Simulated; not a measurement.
Calculated 119Sn Mössbauer parameters for La₃Al₂Ga₃SnO₁₄

Cell: a computed structure from the Materials Project (it need not be an observed phase).

Space group P321 (No. 150); a = 8.3145, c = 5.1826 Å, γ = 120.00°.

```
site  Wyckoff  site symmetry       x       y       z
  La       3e            .2.  0.5699  0.5699  0.0000
  Al       2d            3..  0.3333  0.6667  0.4637
  Ga       3f            .2.  0.2475  0.2475  0.5000
  Sn       1a            32.  0.0000  0.0000  0.0000
 O10       2d            3..  0.6667  0.3333  0.1978
 O12       6g              1  0.4660  0.3147  0.6893
 O18       6g              1  0.8544  0.7700  0.2402
```

One atom of each set is listed.

The numbers come from a DFT calculation (r2SCAN, plane waves and PAW, scalar-relativistic, 500 eV cutoff, Γ-centred 3×3×5 k-points, Fermi–Dirac smearing 0.02 eV).

Isomer shifts (against SnO₂) follow from the electron density at the nucleus, δ = α(ρ − ρ₀), with α = 0.093 mm s⁻¹ a₀³ and ρ₀ = 183072.84 a₀⁻³ from a line fitted to 8 measured compounds at this level of theory (rms miss 0.14 mm/s). ΔE_Q = ½eQV_zz(1 + η²/3)^½ with Q = -0.132 b for the 23.9 keV state.

Problem. Where do the absorption lines lie?

Solution. Sn (1 atom a cell): δ = 0.13, |ΔE_Q| = 0.30 mm/s, a doublet too narrow to resolve, seen as one line at 0.13 mm/s.

At this cell the principal stresses reach 5 GPa in size with r2SCAN, which can matter for small gradients. The largest force is 0.5 eV/Å, so the atoms aren't at the calculated equilibrium and relaxing them would move these values. Without spin–orbit coupling (the program notes it for Sn) the gradients can shift by some per cent, and by up to a factor of two, as the program warns. With these PAW files V_zz is typically within 2 to 3 % of all-electron values, but misses above 10 % occur on Sn.

The run behind this (23 atoms in its input) needed 72 s of wall time on one thread of Intel Xeon 6975P-C (Granite Rapids). Command: `dft run input.yaml --threads 1 --pin off --max-ram 2560MiB --backend cpu --events-out ev --progress --plain --runs-dir out`. The host was shared with other jobs. The program was a development build.
